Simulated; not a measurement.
## Trial inputs on CaBr

The reference input for the program (plane-wave DFT with PAW):

```yaml
crystal:
  lattice:
    - [3.9170223818, 0.0, 0.0]
    - [-1.9585111909, 3.3922408898, 0.0]
    - [0.0, 0.0, 4.341034]
  atoms:
    - { symbol: Ca, position: [0.0, 0.0, 0.0] }
    - { symbol: Br, position: [0.33333333, 0.66666667, 0.5] }
basis:
  ecutwfc: 420
kpoints:
  mp_grid: { grid: [6, 6, 4] }
hamiltonian:
  xc: pbe
scf:
  occupations: { method: gaussian, width: 0.1 }
output:
  forces: true
  stress: true
  eigenvalues: true
```

Command:

```bash
dft run input.yaml --threads 1 --pin off --max-ram 1331MiB --backend cpu --events-out ev --progress --plain --runs-dir out
```

The run converges in 7 SCF iterations on 21 irreducible k-points: pressure 0.44 GPa, no gap.

The inputs are trials, many of them unsound on purpose. Their numbers show the effect of the settings and aren't properties of the material. Each trial's input is given as a difference from the reference's; energies are extrapolated to zero smearing where there is one, and pressure is positive in compression.

**Question.** Trial 1:

```diff
 scf:
+  n_extra_bands: -2
+  max_iter: 86
```

How does this run end?

**Answer.** The program refuses the input:

```text
Error: YAML parse error: error: line 17 column 18: invalid u64
```

**Question.** Trial 2:

```diff
 basis:
-  ecutwfc: 420
+  ecutwfc: "45 Ry"
 scf:
-  occupations: { method: gaussian, width: 0.1 }
+  occupations: { method: tetrahedron }
+  max_iter: 30
+  convergence: { dr2_threshold: "1e-4 eV" }
```

What does the program give?

**Answer.** The run converges in 4 SCF iterations on 21 irreducible k-points: energy 4.99 meV per atom below the reference, pressure 0.48 GPa, no gap. It warns that the printed bands weren't solved further after the SCF; that the SCF threshold is loose for the forces; that the SCF threshold is loose for the stress; that forces and stress under tetrahedra may miss the energy's slope.

**Question.** Trial 3:

```diff
 kpoints:
-  mp_grid: { grid: [6, 6, 4] }
+  mp_grid: { kspacing: 0.35 }
 hamiltonian:
-  xc: pbe
+  xc: revpbe
+magnetization:
+  spin_polarized: true
```

What does the program give?

**Answer.** The run converges in 11 SCF iterations on 21 irreducible k-points: pressure 1.37 GPa, no gap, cell moment 0.92 μB. It warns that no starting moments were given.

**Question.** Trial 4:

```diff
 basis:
-  ecutwfc: 420
+  ecutwfc: 510
 scf:
-  occupations: { method: gaussian, width: 0.1 }
+  occupations: { method: tetrahedron }
+  convergence: { dr2_threshold: "1e-6 eV" }
 output:
+  populations: true
```

What does the program give?

**Answer.** The run converges in 6 SCF iterations on 21 irreducible k-points: energy 4.94 meV per atom below the reference, pressure 0.47 GPa, no gap. It warns that the printed bands weren't solved further after the SCF; that the SCF threshold is loose for the forces; that the SCF threshold is loose for the stress; that forces and stress under tetrahedra may miss the energy's slope.

**Question.** Trial 5 (origin moved):

```diff
 crystal:
   atoms:
-    - { symbol: Ca, position: [0.0, 0.0, 0.0] }
-    - { symbol: Br, position: [0.33333333, 0.66666667, 0.5] }
+    - { symbol: Ca, position: [0.768, 0.525, 0.906] }
+    - { symbol: Br, position: [1.1013333333, 1.1916666667, 1.406] }
 basis:
-  ecutwfc: 420
+  ecutwfc: 530
```

How does this run end?

**Answer.** The run converges in 7 SCF iterations on 21 irreducible k-points: energy 0.49 meV per atom below the reference, pressure 0.44 GPa, no gap.

**Question.** Trial 6:

```diff
 hamiltonian:
-  xc: pbe
+  xc: lda
+accuracy: high
```

How does this run end?

**Answer.** The run converges in 9 SCF iterations on 21 irreducible k-points: pressure -3.08 GPa, no gap.

**Question.** Trial 7 (origin moved):

```diff
 crystal:
   atoms:
-    - { symbol: Ca, position: [0.0, 0.0, 0.0] }
-    - { symbol: Br, position: [0.33333333, 0.66666667, 0.5] }
+    - { symbol: Ca, position: [0.56, 0.122, 0.121] }
+    - { symbol: Br, position: [0.8933333333, 0.7886666667, 0.621] }
 basis:
-  ecutwfc: 420
+  ecutwfc: 310
 kpoints:
+  band_path: { path: [[0, 0, 0], [0.5, 0, 0], [0.5, 0.5, 0.5]], npoints: 4 }
 scf:
-  occupations: { method: gaussian, width: 0.1 }
+  occupations: { method: methfessel_paxton, width: 0.001 }
+  max_iter: 20
```

What happens?

**Answer.** The run converges in 6 SCF iterations on 21 irreducible k-points: energy 11.4 meV per atom above the reference, pressure 0.39 GPa, no gap. It warns that the cutoff lies under the recommended one, 420 eV for these potentials.

**Question.** Trial 8:

```diff
 kpoints:
-  mp_grid: { grid: [6, 6, 4] }
+  mp_grid: { grid: [3, 6, 4], shift: [0.25, 0.25, 0.25] }
```

What happens?

**Answer.** The run converges in 7 SCF iterations on 36 irreducible k-points: energy 5.15 meV per atom above the reference, pressure 0.17 GPa, largest force 0.009 eV/Å, no gap. It warns that the mesh lowers the symmetry.

Wall times with 2 atoms in the input, where recorded: LDA single point, 3.6 s; PBE single point (6 runs), 3.1 to 5.3 s each; revPBE single point, 7.5 s. They ran on one thread (processor not recorded). The times give a sense of scale, and aren't a controlled comparison. The program was a development build.
